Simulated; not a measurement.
**Ac2N in the antifluorite structure**

The computed numbers are results of PBEsol, scalar-relativistic (no spin polarisation) in a plane-wave PAW code at 600 eV, Γ-centred 10×10×10 mesh, 0.05 eV Gaussian smearing. The datasets are the program's generated set soft_2.

```
Ac N
1.0
     0.00000    3.29960    3.29960
     3.29960    0.00000    3.29960
     3.29960    3.29960    0.00000
Ac N
2 1
Direct
  0.25000 0.25000 0.25000
  0.75000 0.75000 0.75000
  0.00000 0.00000 0.00000
```

This is a trial structure made by placing the elements on a prototype's sites, so it needn't be the stable form.

The cell above was scaled in volume, its shape and atoms being fixed by the lattice's symmetry. Energies are counted from the cell above.

```
V (Å³/atom)  ΔE (meV/atom)  P from the stress (GPa)
     22.991           9.02                     3.17
     23.470           2.13                     1.49
     23.949           0.00                    -0.01
     24.428           2.13                    -1.36
     24.907           8.07                    -2.57
```

Do the energies and the pressures agree? Compare −ΔE/ΔV between neighbouring points (1 meV/Å³ = 0.1602 GPa) with the mean of their pressures.

| interval (Å³/atom) | −ΔE/ΔV (GPa) | mean P (GPa) |
| --- | --- | --- |
| 22.99 to 23.47 | 2.3 | 2.3 |
| 23.47 to 23.95 | 0.7 | 0.7 |
| 23.95 to 24.43 | -0.7 | -0.7 |
| 24.43 to 24.91 | -2.0 | -2.0 |
They differ by 0.03 GPa at most.

What do the two routes give for V0, B0 and B0′?

A third-order Birch–Murnaghan fit of the energies: V0 = 23.94 Å³/atom, B0 = 71 GPa, B0′ = 4.5. A polynomial of P in ln V, with B = −dP/d ln V at P = 0: V0 = 23.95 Å³/atom, B0 = 71 GPa, B0′ = 4.5.

B0·V0 = 71.3 GPa × 23.94 Å³ = 10.65 eV/atom sets the scale: near the minimum ΔE ≈ ½ B0 V0 x², with x = V/V0 − 1, and a pressure of 0.7 GPa squeezes the volume by about 1 %. At the ends of the curve: x = −4.0 % predicts 8.4 meV/atom and the run gives 9.0; x = +4.0 % predicts 8.7 meV/atom and the run gives 8.1. Compression costs more and expansion less than the parabola says, since the crystal stiffens as it shrinks; B0′ measures that.

Spin–orbit coupling, which matters for such heavy elements, is left out. The cell is a metal with an odd number of electrons, and spin polarisation wasn't tried.

Cost: 5 of the runs behind this (PBEsol single point; inputs of 3 atoms) took 3.3 to 14 s of wall time each (median 3.7 s), on 4 threads (processor not recorded). The program was a development build.
